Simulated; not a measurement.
Input:

Input:
```yaml
crystal:
  lattice:
    - [3.9965329178, 0.0, 0.0]
    - [0.0, 3.9965329178, 0.0]
    - [0.0, 0.0, 3.9965329178]
  atoms:
    - { symbol: Zr, position: [0.0, 0.0, 0.0] }
    - { symbol: Pt, position: [0.5, 0.5, 0.0] }
    - { symbol: Pt, position: [0.0, 0.5, 0.5] }
    - { symbol: Pt, position: [0.5, 0.0, 0.5] }
kpoints:
  mp_grid: { grid: [10, 10, 10] }
basis: { xc_grid: 2 }
hamiltonian:
  xc: pbesol
  pseudopotentials: { kind: paw }
scf:
  occupations: { method: gaussian, width: 0.1 }
relax:
  f_tol: 0.002
  max_steps: 60
  cell: { stress_tol: 0.015 }
output: { eigenvalues: true }
```

Output (shortened):

```
Pseudopotential: Zr, paw, valence charge 12
Pseudopotential: Pt, paw, valence charge 18
Functional definition: PBEsol
Crystal: 4 atoms, lattice volume = 63.834 Å³
Basis set: ecut = 420 eV, 1237 PW (Γ), exchange–correlation on 54×54×54 points (8 copies of the dense FFT grid, shifted against one another)
Bands: 40, of which v1, the nominal top of the filled ones, is band 33 counted from 1 (32 counted from 0)
Symmetry: 48 space group operations
Space group: Pm-3m (ITA 221), of the structure as read, at distance tolerance 4.0e-5 Å
k-points: 56 of 1000
SCF iter   1: F=—  HF=-41284.322596 eV  |F-HF|=—  |Δ(HF+E_count)|=         —  Δρ=6.19e-3  dr2=1.15e-2  ethr=1.77e-3  ⟨swp⟩=5.3  Hψ=7430  notcnv=0
preconditioner: auto → Kerker (q_TF=auto, 2.744 Å⁻¹)
SCF iter   2: F=—  HF=-41284.322728 eV  |F-HF|=—  |Δ(HF+E_count)|=   1.32e-4  Δρ=3.39e-3  dr2=3.53e-3  ethr=1.74e-5  ⟨swp⟩=2.0  Hψ=3310  notcnv=0
SCF iter   3: F=—  HF=-41284.321733 eV  |F-HF|=—  |Δ(HF+E_count)|=   9.95e-4  Δρ=2.43e-4  dr2=1.87e-5  ethr=5.35e-6  ⟨swp⟩=2.0  Hψ=3217  notcnv=0
SCF iter   4: F=—  HF=-41284.321790 eV  |F-HF|=—  |Δ(HF+E_count)|=   5.70e-5  Δρ=7.31e-5  dr2=3.96e-6  ethr=2.83e-8  ⟨swp⟩=2.3  Hψ=3387  notcnv=0
SCF iter   5: F=—  HF=-41284.321789 eV  |F-HF|=—  |Δ(HF+E_count)|=   4.36e-7  Δρ=2.37e-5  dr2=2.43e-7  ethr=6.00e-9  ⟨swp⟩=2.1  Hψ=2765  notcnv=0
SCF iter   6: F=-41284.321789 eV  HF=-41284.321789 eV  |F-HF|=1.66e-8  |Δ(HF+E_count)|=   2.04e-8  Δρ=5.72e-6  dr2=2.76e-8  ethr=1.52e-10  ⟨swp⟩=7.3  Hψ=8557  notcnv=0
SCF 1 converged in 6 iterations: F = -41284.321789 eV  dr2 = 2.76e-8
relax step   1: F+E_penalty+E_count = -41284.32178918 eV  Δ(F+E_penalty+E_count) = +0.000e0 eV  max|allowed force component| = 0.0 eV/Å  Δτ_max = 0.0000 Å  P = +0.059 GPa  Ω = 63.834 Å³  (6 SCF iters, dr2 threshold 1.00e-7 eV, accepted)
Crystal: 4 atoms, lattice volume = 63.886 Å³
iter 1 solved again at ethr=6.24e-8 eV; its pass at ethr=3.10e-3 eV (dr2=4.12e-5 eV) is discarded
SCF iter   1: F=—  HF=-41284.321713 eV  |F-HF|=—  |Δ(HF+E_count)|=         —  Δρ=1.74e-4  dr2=4.46e-5  ethr=6.24e-8  ⟨swp⟩=2.4  Hψ=8209  notcnv=0
preconditioner: auto → Kerker (q_TF=auto, 2.743 Å⁻¹)
SCF iter   2: F=—  HF=-41284.321757 eV  |F-HF|=—  |Δ(HF+E_count)|=   4.34e-5  Δρ=5.20e-5  dr2=3.12e-6  ethr=6.24e-8  ⟨swp⟩=1.3  Hψ=2266  notcnv=0
SCF iter   3: F=—  HF=-41284.321755 eV  |F-HF|=—  |Δ(HF+E_count)|=   1.65e-6  Δρ=2.46e-5  dr2=4.95e-7  ethr=4.73e-9  ⟨swp⟩=1.2  Hψ=2251  notcnv=0
SCF iter   4: F=—  HF=-41284.321755 eV  |F-HF|=—  |Δ(HF+E_count)|=   1.21e-7  Δρ=4.01e-6  dr2=1.91e-8  ethr=7.50e-10  ⟨swp⟩=2.0  Hψ=3142  notcnv=0
SCF iter   5: F=-41284.321755 eV  HF=-41284.321755 eV  |F-HF|=9.02e-10  |Δ(HF+E_count)|=   5.06e-9  Δρ=1.10e-6  dr2=1.30e-9  ethr=1.32e-11  ⟨swp⟩=4.0  Hψ=7530  notcnv=0
SCF 2 converged in 5 iterations: F = -41284.321755 eV  dr2 = 1.30e-9
relax step   2: F+E_penalty+E_count = -41284.32175509 eV  Δ(F+E_penalty+E_count) = +3.409e-5 eV  max|allowed force component| = 0.0 eV/Å  Δτ_max = 0.0000 Å  P = -0.146 GPa  Ω = 63.886 Å³  energy of the carried Pulay correction = -1.990e-5 eV  (5 SCF iters, …
Crystal: 4 atoms, lattice volume = 63.849 Å³
iter 1 solved again at ethr=3.24e-8 eV; its pass at ethr=3.10e-3 eV (dr2=2.14e-5 eV) is discarded
SCF iter   1: F=—  HF=-41284.321742 eV  |F-HF|=—  |Δ(HF+E_count)|=         —  Δρ=1.25e-4  dr2=2.30e-5  ethr=3.24e-8  ⟨swp⟩=2.3  Hψ=8014  notcnv=0
preconditioner: auto → Kerker (q_TF=auto, 2.743 Å⁻¹)
SCF iter   2: F=—  HF=-41284.321787 eV  |F-HF|=—  |Δ(HF+E_count)|=   4.56e-5  Δρ=3.69e-5  dr2=1.60e-6  ethr=3.24e-8  ⟨swp⟩=1.3  Hψ=2259  notcnv=0
SCF iter   3: F=—  HF=-41284.321786 eV  |F-HF|=—  |Δ(HF+E_count)|=   1.15e-6  Δρ=1.77e-5  dr2=2.62e-7  ethr=2.43e-9  ⟨swp⟩=1.2  Hψ=2251  notcnv=0
SCF iter   4: F=—  HF=-41284.321786 eV  |F-HF|=—  |Δ(HF+E_count)|=   6.48e-8  Δρ=2.98e-6  dr2=1.04e-8  ethr=3.97e-10  ⟨swp⟩=2.0  Hψ=3142  notcnv=0
SCF iter   5: F=—  HF=-41284.321786 eV  |F-HF|=—  |Δ(HF+E_count)|=   2.87e-9  Δρ=7.87e-7  dr2=7.09e-10  ethr=1.58e-11  ⟨swp⟩=2.0  Hψ=3221  notcnv=0
SCF iter   6: F=—  HF=-41284.321786 eV  |F-HF|=—  |Δ(HF+E_count)|=  1.24e-10  Δρ=1.86e-7  dr2=2.59e-11  ethr=1.07e-12  ⟨swp⟩=2.1  Hψ=3161  notcnv=0
SCF iter   7: F=-41284.321786 eV  HF=-41284.321786 eV  |F-HF|=2.18e-11  |Δ(HF+E_count)|=  7.28e-12  Δρ=5.57e-8  dr2=2.88e-12  ethr=1.00e-12  ⟨swp⟩=5.0  Hψ=8741  notcnv=0
SCF 3 converged in 7 iterations: F = -41284.321786 eV  dr2 = 2.88e-12
relax step   3: F+E_penalty+E_count = -41284.32178624 eV  Δ(F+E_penalty+E_count) = +2.939e-6 eV  max|allowed force component| = 0.0 eV/Å  Δτ_max = 0.0000 Å  P =  0.000 GPa  Ω = 63.849 Å³  energy of the carried Pulay correction = -5.741e-6 eV  (7 SCF iters, accepted)
Crystal: 4 atoms, lattice volume = 63.849 Å³
iter 1 solved again at ethr=2.77e-8 eV; its pass at ethr=3.10e-3 eV (dr2=1.83e-5 eV) is discarded
SCF iter   1: F=—  HF=-41284.321747 eV  |F-HF|=—  |Δ(HF+E_count)|=         —  Δρ=7.70e-7  dr2=1.37e-10  ethr=2.77e-8  ⟨swp⟩=3.2  Hψ=13553  notcnv=0
preconditioner: auto → Kerker (q_TF=auto, 2.743 Å⁻¹)
SCF iter   2: F=—  HF=-41284.321791 eV  |F-HF|=—  |Δ(HF+E_count)|=   4.49e-5  Δρ=3.99e-7  dr2=2.33e-11  ethr=1.00e-12  ⟨swp⟩=3.0  Hψ=5420  notcnv=0
SCF iter   3: F=—  HF=-41284.321791 eV  |F-HF|=—  |Δ(HF+E_count)|=  2.18e-11  Δρ=2.67e-7  dr2=1.02e-11  ethr=1.00e-12  ⟨swp⟩=1.0  Hψ=2240  notcnv=0
SCF iter   4: F=-41284.321791 eV  HF=-41284.321791 eV  |F-HF|=7.28e-12  |Δ(HF+E_count)|=  1.46e-11  Δρ=1.30e-8  dr2=6.90e-14  ethr=1.00e-12  ⟨swp⟩=4.0  Hψ=9116  notcnv=0
SCF 4 converged in 4 iterations: F = -41284.321791 eV  dr2 = 6.90e-14
relax step   4: F+E_penalty+E_count = -41284.32179145 eV  Δ(F+E_penalty+E_count) = -5.212e-6 eV  max|allowed force component| = 0.0 eV/Å  Δτ_max = 0.0000 Å  P =  0.000 GPa  Ω = 63.849 Å³  stress off target by 3.69e-5 GPa  SCF on the basis re-selected at this …
basis re-selected at this cell: Δ(F+E_penalty+E_count) = -5.212e-6 eV, ΔP =  0.000 GPa vs the last step
the relaxation is at rest under the 48 symmetry operations that the run kept from its start: a minimum is not shown …
SCF converged after 4 iterations
Stability not checked: this state was not tested for a lower state beside it, because too few of the mixer's solves of this state at the end of the SCF gave a …
Free energy (F): -41284.321791 eV
Harris-Foulkes:  -41284.321791 eV  (|F-HF|=7.28e-12)
Internal energy: -41284.318957 eV  (E = F + TS)
E sigma→0 (E₀):  -41284.320374 eV
Entropy (-TS):   -0.002835 eV (-0.709 meV/atom)
Fermi energy:    22.598358 eV
--- Per-component energies (eV) ---
  E_band       = -490.242069
  E_kinetic    = 2252.391348
  E_local      = -5280.905947  (includes V_loc(G=0)·N_el)
  E_nonlocal   = 686.202553
  E_hartree    = 1955.027734
  E_xc         = -945.720649
  E_vxc        = -1103.128559  (∫ρ·V_xc dr)
  E_paw        = -30848.564176  (= ΣΔE_a)
  E_vpaw       = -954.857518  (= ΣTr[D̂ρ^β])
  E_aug_tail   = 0.000586  (compensation charges beyond the density's cutoff)
  E_ewald      = -9103.777070
  E_core_change = 1.026664  (= ΣΔE_core)
  E_smearing   = -0.002835  (= −TS)
  E_closure    =  0.000000  (closes the sum)
  Σ components = -41284.321791   (vs F -41284.321791, Δ=0.00e0)
  [band-id]    e_kinetic+e_local+e_nonlocal+2·e_hartree+e_vxc+e_vpaw+e_augmentation_tail = -490.242069   (vs E_band -490.242069, Δ=1.71e-7)
--- Forces (eV/Å), atoms counted from 1 ---
  atom   1  Zr     0.00000000     0.00000000     0.00000000
  atom   2  Pt     0.00000000     0.00000000     0.00000000
  atom   3  Pt     0.00000000     0.00000000     0.00000000
  atom   4  Pt     0.00000000     0.00000000     0.00000000
  max |Σ_I F_I| component: 0.0 eV/Å
--- Stress (GPa, compression-positive) ---
       -0.000037       0.000000       0.000000
        0.000000      -0.000037       0.000000
        0.000000       0.000000      -0.000037
  P = ⅓ Tr σ =  0.0000 GPa ( 0.000 kbar)
--- Band table (eV; the first three rows and the last of 56) ---
  k-point 0: bands = ["-76.7812", "-76.7561", "-76.7561", "-31.0899", "-31.0899", "-31.0899", "-30.9631", "-30.9631", "-30.9631", "-30.8084", "-30.8084", "-30.8084", "-27.3300", "-5.3969", "-5.3969", "-5.3969", "12.3915", "15.0491", "15.0491", "15.3297", …
  k-point 1: bands = ["-76.7807", "-76.7566", "-76.7561", "-31.0863", "-31.0863", "-31.0848", "-30.9641", "-30.9641", "-30.9633", "-30.8149", "-30.8111", "-30.8111", "-27.3285", "-5.4074", "-5.3985", "-5.3985", "12.5271", "15.1230", "15.1558", "15.4094", …
  k-point 2: bands = ["-76.7791", "-76.7582", "-76.7561", "-31.0763", "-31.0763", "-31.0703", "-30.9672", "-30.9672", "-30.9640", "-30.8331", "-30.8181", "-30.8181", "-27.3245", "-5.4349", "-5.4026", "-5.4026", "12.9223", "15.3130", "15.4639", "15.6386", …
  k-point 55: bands = ["-76.7644", "-76.7644", "-76.7644", "-31.1167", "-31.0975", "-31.0975", "-31.0975", "-30.8725", "-30.8725", "-30.8725", "-30.7882", "-30.7882", "-27.3221", "-5.4436", "-5.4436", "-5.4436", "14.8160", "14.8160", "14.8160", "15.6451", …
--- Relaxed structure (3 steps of the walk, 2 accepted, 1 SCFs on fresh bases) ---
  F+E_penalty+E_count = -41284.32179145 eV   max|allowed force component| = 0.0 eV/Å   (the final SCF, on the basis selected at the relaxed cell)
  cell:  # Å, volume = 63.8489 Å³
    - [3.996848656958184, 0.0, 0.0]
    - [0.0, 3.996848656958184, 0.0]
    - [0.0, 0.0, 3.996848656958184]
  atoms:
    - { symbol: Zr, position: [-3.908047163594504e-46, -3.4355204329496077e-47, -2.9219044213790687e-47] }
    - { symbol: Pt, position: [0.5000000000000001, 0.5000000000000001, 1.4609331905363941e-47] }
    - { symbol: Pt, position: [1.2783232236311201e-46, 0.5000000000000001, 0.5000000000000001] }
    - { symbol: Pt, position: [0.5000000000000001, 1.4951779883844504e-47, 0.5000000000000001] }
```

Cost: roughly 30 core-seconds on shared cores.

The first step of the workflow began from a Materials Project structure, measured or hypothetical; the Crystallography Open Database files this formula in space group No. 221, but the cells were not matched. Its standing as an ambient phase is unchecked. The cell was relaxed with PBEsol under the symmetry of its start; its stability against distortions is not shown here. No spin polarisation was allowed. Scalar-relativistic: spin–orbit coupling is off unless named, which matters more the heavier the elements.

Potentials: the later of the program's two PAW sets.

The program is a plane-wave DFT code.
